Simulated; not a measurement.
**Levels of theory on RaTe (zincblende start)**

The compound was started in one structure type and brought to zero pressure at each level (plane-wave PAW code unnamed, Gaussian smearing of 0.05 eV, scalar-relativistic unless SOC, spin–orbit coupling, is named).

The start came from a table of structure types; no claim is made that the compound takes it.

The cell at PBEsol (neighbours within 15 % of each site's shortest distance, so a longer bond may be listed from one end only): Symmetry: F-43m, No. 216, cubic system. Conventional cell: a = 7.915 Å, b = 7.915 Å, c = 7.915 Å, α = 90.00°, β = 90.00°, γ = 90.00°. Ra (site symmetry -43m) is surrounded by 4 Te at 3.43 Å. Te (site symmetry -43m) is surrounded by 4 Ra at 3.43 Å.

```tsv
level	cutoff (eV)	k-mesh	final group	a (Å)	V (Å³/atom)	gap (eV)	B0 (GPa)	E_f (eV/atom)
PBEsol	600	8×8×8	F-43m	7.915	61.98	2.03	19	-1.34
PBE	600	8×8×8	F-43m	8.040	64.96	2.09	17	-1.43
```

Q: Predict the results of r²SCAN (600 eV, 6×6×6 mesh).

A: final group F-43m, a (Å) 8.037, V (Å³/atom) 64.89, gap (eV) 2.46, B0 (GPa) 18, E_f (eV/atom) -1.69.

Volumes against PBE: PBEsol −4.6 %, r²SCAN −0.1 %. PBEsol < PBE is the usual order of volumes: a stronger gradient correction lowers the energy of inhomogeneous, expanded densities and so lengthens the bonds (here 1.6 % in length from PBEsol to PBE, a third of the change in volume). Of these two, the larger cell is the softer: stretching the PBEsol crystal to the PBE volume along its own (Murnaghan) curve would take its modulus to B0 (V0/V)^B0′ = 19 × (61.98/64.96)^4.2 = 16 GPa, against 17 GPa found, so volume alone would soften it more than is found. r²SCAN widens the gap by 0.37 eV over PBE, as meta-GGAs in the generalised Kohn–Sham scheme often do. The formation energy spans 0.35 eV/atom over the functionals (r²SCAN lowest, PBEsol highest); the spread holds the functional's effect on the elements as well as on the compound.

Spin–orbit coupling is left out, which matters for the heaviest elements here. All functionals run on datasets generated with PBE. The gaps are differences of one-electron levels. E_f is the formation energy from the elements run alike, at 0 K, without zero-point energy or dispersion between the molecules, chains or layers of the solid elements; it is good to about 0.01 eV/atom as a calculation.

All runs used the PAW datasets of the set soft_2.

Wall-clock times with 2 atoms in the input, where recorded: r2SCAN single point (6 runs), 3.3 to 18 s each on 2 threads of AMD EPYC 9R45 (Zen 5); PBEsol single point (5 runs), 3.9 to 17 s each on 4 threads (processor not recorded); PBE single point (8 runs), 4.3 to 36 s each on 2 threads of Arm Neoverse V1. Launch command of the longest: `dft run input.yaml --threads 2 --pin off --max-ram 3072MiB --backend cpu --events-out ev --progress --plain --runs-dir out`. The times give a sense of scale, and aren't a controlled comparison. Some hosts were shared, and the program was a development build.
